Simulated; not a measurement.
NbNF$_{2}$:
```
CELL_PARAMETERS angstrom
      4.09479     0.00000     0.00000
      0.00000     4.09479     0.00000
      0.00000     0.00000     3.86031
ATOMIC_POSITIONS crystal
  Nb 0.00000 0.00000 0.00000
  N  0.00000 0.00000 0.50000
  F  0.50000 0.00000 0.00000
  F  0.00000 0.50000 0.00000
```

Relaxed with r²SCAN. Special points in fractions of this cell's reciprocal vectors: Γ (0.000, 0.000, 0.000); X (0.000, 0.500, 0.000); M (0.500, 0.500, 0.000); Z (0.000, 0.000, 0.500); R (0.000, 0.500, 0.500); A (0.500, 0.500, 0.500).

Q: List the band energies nearest the Fermi level at these points for DFT-r²SCAN with PAW potentials.

A: In eV from the Fermi level; about four levels below and three above (degenerate sets whole), none deeper than 8.9 eV; points with the same levels are listed once.

| k | below | above |
|---|---|---|
| Γ ↑ | -0.80 -0.80 -0.15 -0.05 | 0.24 0.24 2.16 |
| X ↑ | -6.43 -1.47 -0.77 -0.21 | 0.28 1.10 1.36 |
| M ↑ | -5.95 -1.38 -1.38 -0.26 | 1.40 1.40 1.98 |
| Z ↑ | -6.41 -5.91 -3.42 -3.42 | 0.02 2.22 4.83 4.83 |
| R ↑ | -6.51 -5.84 -3.36 -2.30 | 1.16 3.45 4.84 |
| A ↑ | -5.95 -5.76 -2.25 -2.25 | 2.05 4.95 4.95 |
| Γ ↓ | -6.26 -0.72 -0.72 -0.21 | 0.10 0.19 0.19 |
| X ↓ | -6.83 -6.43 -1.40 -0.69 | 0.05 0.23 0.95 |
| M ↓ | -5.95 -1.31 -1.31 -0.01 | 1.35 1.35 1.84 |
| Z ↓ | -5.77 -3.39 -3.39 -0.14 | 2.20 4.83 4.83 |
| R ↓ | -6.50 -5.70 -3.34 -2.27 | 1.01 3.43 4.84 |
| A ↓ | -5.94 -5.62 -2.21 -2.21 | 1.91 4.94 4.94 |

Space group P4/mmm. The start of the workflow was typed in or built on a structure type; neither database checked (COD, Materials Project) lists it. Its standing as an ambient phase is unchecked. The r²SCAN relaxation kept the symmetry of its start; whether a distortion lowers the energy is not shown. The run is spin-polarised and ended with small opposite moments on Nb (-0.07 μB) and N (0.08 μB) and almost no net moment, hence the different levels for the two spins; whether this is the lowest magnetic state is not shown. The cell computed holds one Nb and one N atom, so no order in which the moments alternate from cell to cell was within reach. Other orbital occupations within this spin state were not tried. Scalar-relativistic: spin–orbit coupling is off unless named, which matters more the heavier the elements.

Potentials: the later of the program's two PAW sets.
